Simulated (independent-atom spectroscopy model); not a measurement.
X-ray reflectivity of NiO / MgO

Model calculation of the specular X-ray reflectivity by Parratt recursion with Névot-Croce roughness and Henke factors; no beam divergence or background; θ is the grazing angle of incidence, not 2θ. Photon energy 6930.3 eV; layers from the top.

```tsv
layer	density (g/cm³)	thickness (nm)	roughness of its top (nm)
NiO	6	5.48	0.75
MgO	3.58	substrate	0.25
```

```csv
θ (°),log₁₀ R
0.1,-0.01
0.15,-0.01
0.2,-0.01
0.25,-0.02
0.3,-0.03
0.35,-0.39
0.4,-0.65
0.45,-0.87
0.5,-1.07
0.55,-1.27
0.6,-1.47
0.65,-1.68
0.7,-1.90
0.75,-2.14
0.8,-2.40
0.85,-2.69
0.9,-3.02
0.95,-3.37
1,-3.69
1.05,-3.81
1.1,-3.74
1.15,-3.63
1.2,-3.55
1.25,-3.52
1.3,-3.51
1.35,-3.54
1.4,-3.59
1.45,-3.67
1.5,-3.77
1.55,-3.90
1.6,-4.06
1.65,-4.24
1.7,-4.47
1.75,-4.76
1.8,-5.12
1.85,-5.61
1.9,-6.11
1.95,-5.88
2,-5.53
2.05,-5.30
```

The reflectivity stays below one half from 0.35° on. Away from its ends the grid shows 2 minima deeper than 0.02 in log₁₀ R, and log₁₀ R is -5.3 at 2.05°.
